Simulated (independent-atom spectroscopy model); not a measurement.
Zn₄InGaO₇: ion backscattering

Material: Zn₄InGaO₇, density 5.786 g/cm³ (from a DFT-relaxed cell). Calculated for a thin film: kinematic factor at the mean atomic weight, Rutherford cross section in the laboratory frame with L'Ecuyer screening, area = atoms × cross section. Energy loss, isotope splitting and nuclear resonances are left out, resolution is ideal, and atoms about as light as the ion give no peak.

Conditions: 0.1 MeV ¹H ions, scattering angle 120°.

| energy (keV) | assignment | relative intensity | kinematic factor | cross section (b/sr) |
| --- | --- | --- | --- | --- |
| 82.8 | O | 12.9 | 0.8277 | 14.6 |
| 95.5 | Zn | 100.0 | 0.9548 | 198 |
| 95.8 | Ga | 26.6 | 0.9576 | 211 |
| 97.4 | In | 63.8 | 0.9740 | 504 |

Problem. How do the shares of the listed intensity compare with the atomic fractions?

Solution. Zn: 49.2 % of the intensity, 30.8 % of the atoms; In: 31.4 % of the intensity, 7.7 % of the atoms; Ga: 13.1 % of the intensity, 7.7 % of the atoms; O: 6.3 % of the intensity, 53.8 % of the atoms. The Rutherford cross section grows roughly as Z².
